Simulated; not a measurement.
**One site varied: 4H type, P6₃mc compounds of N**

Candidates compared on computed values. All rows share the structure (4H type, P6₃mc) and keep N fixed, while the element on the remaining site is varied. Ratios to the reference expose how stiffness follows bond length.

The yardstick is 4H-InN.

Data:

Where the numbers come from: bond length, volume per atom: PBEsol, relaxed cell; bulk modulus, shear modulus: PBEsol, elastic tensor, Hill average; gap: PBEsol.

Definitions used: ln(d/d_ref), a natural logarithm; ln(K/K_ref), a natural logarithm; relative value = row/reference.

```
crystal            shortest bond (Å)  V (Å³/atom)  K (GPa)  G (GPa)  gap (eV)  ln(d/d_ref)  ln(K/K_ref)  K (relative)
-----------------  -----------------  -----------  -------  -------  --------  -----------  -----------  ------------
4H-GaN                         1.946        11.37      189      107      1.79       −0.103        0.336          1.40
4H-BN                          1.560         5.87      386      389      5.37       −0.324        1.051          2.86
4H-AlN                         1.892        10.48      201      119      3.90       −0.131        0.398          1.49
4H-InN, reference              2.157        15.49      135     53.6      0.00        0.000        0.000          1.00
```

Started from generated or typed cells, with no claim that the phase is known: 4H-GaN; 4H-BN; 4H-AlN; 4H-InN. Over 15 meV/atom above the lowest phase of their formula at hand: 4H-BN (68 meV/atom, r²SCAN). No gap (0.00) means none at this level, which can close a small real gap. Spin–orbit coupling is left out unless named; it moves the gap of 4H-GaN by under 0.05 eV.

Worked example:

Worked for 4H-GaN:

- ln(d/d_ref): ln(1.946/2.157) = −0.103
- ln(K/K_ref): ln(189/135) = 0.336
- relative bulk modulus: 189/135 = 1.40

Result:

By relative bulk modulus (highest first): 4H-BN (2.86 ± 0.14), 4H-AlN (1.49 ± 0.074) ≈ 4H-GaN (1.40 ± 0.070), 4H-InN (1.00 ± 0.050). The ± follows from allowances picked for this note (bulk modulus 5 %), carried to first order and added in quadrature, each row's own inputs moving alone; ≈ joins neighbours closer than their two ± added in quadrature.

Caveats:

Members need not be the stable phase of their formula. Rows are a sample of the computed members of this series, without regard to agreement with measurement. Limits of the draw: no layered crystals, gaps over 0.2 eV where gaps are compared; for moduli and speeds, an anisotropy index under 2.5, no layered crystals. As a rule kept out of such tables: 4f compounds, open-shell compounds run without a Hubbard term, cells found unstable in the tests at hand, cells close to a higher symmetry, and runs set to a pressure or over 12 % in volume from the crystal's fullest run.
